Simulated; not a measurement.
LuIn3 (Cu3Au type)

```xyz
4
Lattice="4.5203 0.0000 0.0000 0.0000 4.5203 0.0000 0.0000 0.0000 4.5203" Properties=species:S:1:pos:R:3 pbc="T T T"
Lu     0.0000     0.0000     0.0000
In     2.2602     0.0000     2.2602
In     0.0000     2.2602     2.2602
In     2.2602     2.2602     0.0000
```

Grid over V/V₀ and (c/a)/(c/a)₀, subscript 0 meaning the relaxed cell; the conventional c axis lies along z; no internal relaxation.

The numbers are results of PBEsol (plane waves to 420 eV, PAW, scalar-relativistic), not measurements. k mesh 10×10×10 (Γ-centred), Fermi-Dirac smearing 0.05 eV. The energy includes the smearing's −TS. With partly filled bands, the response to shear is sensitive to the k mesh, so small differences along c/a are uncertain. LuIn3 is run without spin polarisation. LuIn3 was relaxed with its symmetry unable to fall. The zero of ΔE is the relaxed starting cell.

Question: Predict the ΔE (eV/atom) at all points of the grid V/V₀ = 0.960, 0.980, 1.000, 1.020, 1.040 by (c/a)/(c/a)₀ = 0.960, 0.980, 1.000, 1.020, 1.040.

Answer: ΔE (eV/atom), with V/V₀ across and (c/a)/(c/a)₀ down:

```
(c/a)/(c/a)₀ \ V/V₀  0.960  0.980  1.000  1.020  1.040
-------------------  -----  -----  -----  -----  -----
0.960                0.013  0.007  0.005  0.006  0.011
0.980                0.009  0.003  0.001  0.003  0.008
1.000                0.008  0.002  0.000  0.002  0.007
1.020                0.009  0.003  0.001  0.003  0.008
1.040                0.013  0.007  0.005  0.006  0.011
```

(A scan under strain: stresses follow from slopes of the energy per volume, elastic moduli from its curvatures.)
